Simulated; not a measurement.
## ZrH3Ru: settings compared

Launch command:

```bash
dft run input.yaml --threads 1 --pin off --max-ram 2560MiB --backend cpu --events-out ev --progress --plain --runs-dir out
```

Input:

```yaml
crystal:
  lattice:
    - [3.604254, 0.0, 0.0]
    - [0.0, 3.604254, 0.0]
    - [0.0, 0.0, 3.604254]
  atoms:
    - { symbol: H, position: [0.0, 0.5, 0.5] }
    - { symbol: H, position: [0.5, 0.0, 0.5] }
    - { symbol: H, position: [0.5, 0.5, 0.0] }
    - { symbol: Ru, position: [0.0, 0.0, 0.0] }
    - { symbol: Zr, position: [0.5, 0.5, 0.5] }
  symmetry: { tolerance: 0.0003 }
kpoints:
  mp_grid: { grid: [5, 5, 5], shift: [0, 0, 0] }
magnetization:
  spin_polarized: false
scf:
  occupations: { method: cold, width: 0.0165 }
hamiltonian:
  pseudopotentials: { kind: paw }
  xc: r2scan
basis:
  ecutwfc: 500
output:
  forces: true
  stress: true
  eigenvalues: true
  write_density: true
  write_potential: true
  elf: true
  volumetric_format: npy
```

Origin of the cell: a known structure type with other elements, at an estimated volume, so it need not be a known compound.

Output of this run (shortened):

```
Pseudopotentials: kind: paw
Pseudopotential: H, paw, valence charge 1, recommended cutoff 500 eV (meta_gga), H.paw
Pseudopotential: Ru, paw, valence charge 16, recommended cutoff 500 eV (meta_gga), Ru.paw
Pseudopotential: Zr, paw, valence charge 12, recommended cutoff 500 eV (meta_gga), Zr.paw
Functional definition: r2SCAN
  exchange = r2scan_x(k0 = k0, k1 = k1, a1 = a1)
  correlation = r2scan_c
Crystal: 5 atoms, lattice volume = 46.822 Å³
Basis set: ecut = 500 eV, 1213 PW (Γ), exchange–correlation on 108×108×108 points (64 copies of the dense FFT grid, shifted against one another)
Bands: 21, of which v1, the nominal top of the filled ones, is band 16 counted from 1 (15 counted from 0)
Symmetry: 48 space group operations
[… 10 lines left out …]
Initial density: superposition of atomic densities (neutral atoms: chi_scale 0, normalization atom), corrected by the library's trained network
Functional: x = r2scan, c = r2scan; τ floored in thin density (d = 2e-4 eV/Å³)
SCF iter   1: F=—  HF=-10131.368122 eV  Δρ=1.25e-2  dr2=6.11e-2  dr2_τ=4.68e-2
SCF iter   2: F=—  HF=-10131.400007 eV  S|Δr|=    0.00e0  Δρ=1.11e-2  dr2=7.24e-2  dr2_τ=7.33e-3  defer=11
SCF iter   3: F=—  HF=-10131.399191 eV  S|Δr|=    0.00e0  Δρ=7.39e-3  dr2=2.82e-2  dr2_τ=2.47e-3  defer=11
SCF iter   4: F=—  HF=-10131.399831 eV  S|Δr|=    0.00e0  Δρ=2.19e-3  dr2=1.58e-3  dr2_τ=2.53e-4  defer=11
SCF iter   5: F=—  HF=-10131.400166 eV  S|Δr|=    0.00e0  Δρ=7.90e-4  dr2=3.35e-4  dr2_τ=1.05e-5  defer=11
SCF iter   6: F=—  HF=-10131.400251 eV  S|Δr|=    0.00e0  Δρ=1.90e-4  dr2=2.10e-5  dr2_τ=6.44e-7  defer=11
SCF iter   7: F=—  HF=-10131.400259 eV  S|Δr|=    0.00e0  Δρ=6.02e-5  dr2=2.25e-6  dr2_τ=1.45e-7  defer=11
SCF iter   8: F=-10131.400259 eV  HF=-10131.400259 eV  S|Δr|=    0.00e0  Δρ=8.83e-6  dr2=2.22e-8  dr2_τ=2.63e-9
SCF 1 converged in 8 iterations: F = -10131.400259 eV  dr2 = 2.22e-8
SCF converged after 8 iterations
Stability not checked: this state was not tested for a lower state beside it, because cold or Methfessel-Paxton smearing, or corrected tetrahedra, fill the levels in a way that the test cannot read (fill_not_monotonic; […]
Free energy (F): -10131.400259 eV
Harris-Foulkes:  -10131.400259 eV  (|F-HF|=1.22e-8)
Internal energy: -10131.398793 eV  (E = F + TS)
E sigma→0 (E₀):  -10131.399771 eV
Entropy (-TS):   -0.001467 eV (-0.293 meV/atom)
Fermi energy:    13.989281 eV
--- Per-component energies (eV) ---
  E_band       = -293.206497
  E_kinetic    = 896.668810
  E_local      = -2388.436358  (includes V_loc(G=0)·N_el)
  E_nonlocal   = 431.155994
  E_hartree    = 782.651970
  E_xc         = -367.520097
  E_vxc        = -516.201832  (∫ρ·V_xc dr)
  E_paw        = -6453.701946  (= ΣΔE_a)
  E_vpaw       = -314.619041  (= ΣTr[D̂ρ^β])
  E_aug_tail   = -0.001468  (compensation charges beyond the density's cutoff)
  E_vtau       = 32.922026  (kinetic-family band-sum trace: ∫τ·v_τ [+ j·A + Jᵃ·Aᵃ] dr)
  E_ewald      = -3031.740002
  E_core_change = -0.475697  (= ΣΔE_core)
  E_smearing   = -0.001467  (= −TS)
  Σ components = -10131.400259   (vs F -10131.400259, Δ=0.00e0)
--- Forces (eV/Å), atoms counted from 1 ---
  atom   1  H      0.000000    -0.000000     0.000000
  atom   2  H      0.000000    -0.000000     0.000000
  atom   3  H     -0.000000    -0.000000    -0.000000
  atom   4  Ru    -0.000000    -0.000000    -0.000000
  atom   5  Zr     0.000000     0.000000     0.000000
  max |Σ_I F_I| component: 0.0 eV/Å
--- Stress (GPa, compression-positive) ---
        5.428804      -0.000000       0.000000
       -0.000000       5.428804       0.000000
        0.000000       0.000000       5.428804
  P = ⅓ Tr σ = 5.4288 GPa (54.288 kbar)
```

The same input was run again with these changes:

1. `basis.xc_grid` default → 2; `accuracy` default → medium
2. `scf.initial_density.chi_scale` default → 0.0
3. `accuracy` default → medium
4. `magnetization` { spin_polarized: false } → { spin_polarized: true, spin_orbit: true }; `hamiltonian.pseudopotentials` { kind: paw } → { kind: nc }; `scf.max_iter` default → 75; typed moments: none

```
 run            end  SCF iterations  P (GPa)  max force component (eV/Å)  moment (μB)  ΔE(σ→0) (meV/atom)
base      converged               8     5.43                       0.000            –                   0
   1      converged               8     5.43                       0.000            –                0.00
   2      converged              11     5.43                       0.000            –                0.00
   3      converged               8     5.43                       0.000            –                0.00
   4  input refused               0        –                           –            –                   –
```

Energies are compared only where functional, datasets, charge and starting cell are the same.

Caveats of the base run: no moments, though an odd count or open d shells may carry them; the k mesh is coarse if the cell is a metal.

The base run ran for 1.6 s on 1 thread of Intel(R) Xeon(R) 6975P-C (Granite Rapids), with other jobs on the host, peak memory 0.45 GiB, from the program's own first density.
